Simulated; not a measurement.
Relaxed candidate structures of Zr3Si:

A. Im-3m (No. 229), cI8, AFLOW prototype A3B_cI8_229_b_a (as in H3S); a = b = c = 5.641 Å, α = β = γ = 90.00°; Zr 6b (0.000, 0.000, 0.500); Si 2a (0.000, 0.000, 0.000)

B. C222 (No. 21), oS8; a = 3.099 Å, b = 5.640 Å, c = 9.715 Å, α = β = γ = 90.00°; Si 2b (0.000, 0.500, 0.000); Zr 2d (0.500, 0.500, 0.500); Zr 4k (0.250, 0.250, 0.229)

C. Cmcm (No. 63), oS16; a = 4.5865 Å, b = 17.4307 Å, c = 4.4920 Å, α = β = γ = 90.00°; Zr 4c (0.000, 0.438, 0.250); Zr 4c (0.000, 0.062, 0.250); Zr 4c (0.000, 0.252, 0.250); Si 4c (0.000, 0.162, 0.750)

D. P6₃/mmc (No. 194), hP8, AFLOW prototype A3B_hP8_194_h_c (D0_19, as in Ni3Sn); a = b = 6.1023 Å, c = 4.9401 Å, α = β = 90.00°, γ = 120.00°; Zr 6h (0.346, 0.173, 0.250); Si 2c (0.333, 0.667, 0.250)

Task: Put the candidates in order of energy per atom, lowest first, for r2SCAN (plane waves to 500 eV, PAW, scalar-relativistic).

Result: D (reference), C (+0.06 eV/atom), B (+0.36 eV/atom), A (+0.86 eV/atom)

The lowest structure calculated is not among these: a different Cmcm, oS16 cell from C, reached by a slightly shaken restart of D. It lies 0.02 eV/atom below D, so D is probably no minimum either. The same holds for A, whose shaken restart also fell lower: Im-3m, cI8, AFLOW prototype A3B_cI8_229_b_a (as in H3S) (by 0.88 eV/atom, to R3m). Each run could gain symmetry but not lose that of its start, so entries can be saddle points. All of these are generated cells (placed on structure types, drawn at random, substituted or restacked) that were not matched to a known phase here. The real structure of this composition may not be among these, and whether this composition forms is not checked here. Energies are at zero temperature and pressure, without zero-point motion. The runs use different k-meshes, so differences are rounded accordingly. No spin polarisation in the result.
